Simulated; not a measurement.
# What DFT gives for Si2Ni6B

```yaml
crystal:
  lattice:
    - [6.09241, 0.00000, 0.00000]
    - [-3.04620, 5.27618, 0.00000]
    - [0.00000, 0.00000, 2.88903]
  atoms:
    - { symbol: B, position: [0.00000, 0.00000, 0.50000] }
    - { symbol: Si, position: [0.33330, 0.66670, 0.00000] }
    - { symbol: Si, position: [0.66670, 0.33330, 0.00000] }
    - { symbol: Ni, position: [0.60800, 0.00000, 0.50000] }
    - { symbol: Ni, position: [0.39200, 0.39200, 0.50000] }
    - { symbol: Ni, position: [0.00000, 0.60800, 0.50000] }
    - { symbol: Ni, position: [0.24700, 0.00000, 0.00000] }
    - { symbol: Ni, position: [0.75300, 0.75300, 0.00000] }
    - { symbol: Ni, position: [0.00000, 0.24700, 0.00000] }
```

Method: PBE, no spin polarisation; PAW, plane waves to 420 eV, 7×7×12 Γ-centred mesh, fermi-dirac occupations (width 0.1 eV), atoms fixed.

(1) What is the formation energy?

(2) Is there a gap?

(3) What do density and ELF say about some of the short contacts?

(4) Give the Bader charges.

Origin: a database entry at a rescaled volume. Caveats: no spin polarisation, so a magnetic state may lie lower.

## Answers

(1) -0.47 eV an atom against the elements' usual phases (free molecules for gases, crystals otherwise, with no correction for O₂ or N₂), so it is bound against them; other compounds may still compete. Relaxing would lower it.

(2) It is a metal, with about 4.3 states/eV a cell as the mean within 0.25 eV of the Fermi level, mostly Ni d (69 %) and Si p (13 %).

(3) B–Ni at 2.09 Å: least valence density 0.53 e/Å³ and ELF 0.49 there. Ni–Ni at 2.54 Å: least valence density 0.30 e/Å³ and ELF 0.24 there. Si–Ni at 2.34 Å is left out, since its least density falls inside a PAW sphere. These are pseudo-fields; inside the PAW spheres they differ from the all-electron ones.

(4) Bader charges in e: Si +0.41, Ni -0.11 to -0.08, B -0.25. In the mean Si gives up most and B takes most.

Time and hardware: the run behind this (9 atoms in its input) took 2 min (wall time) on one thread (processor not recorded). The program was a development build.
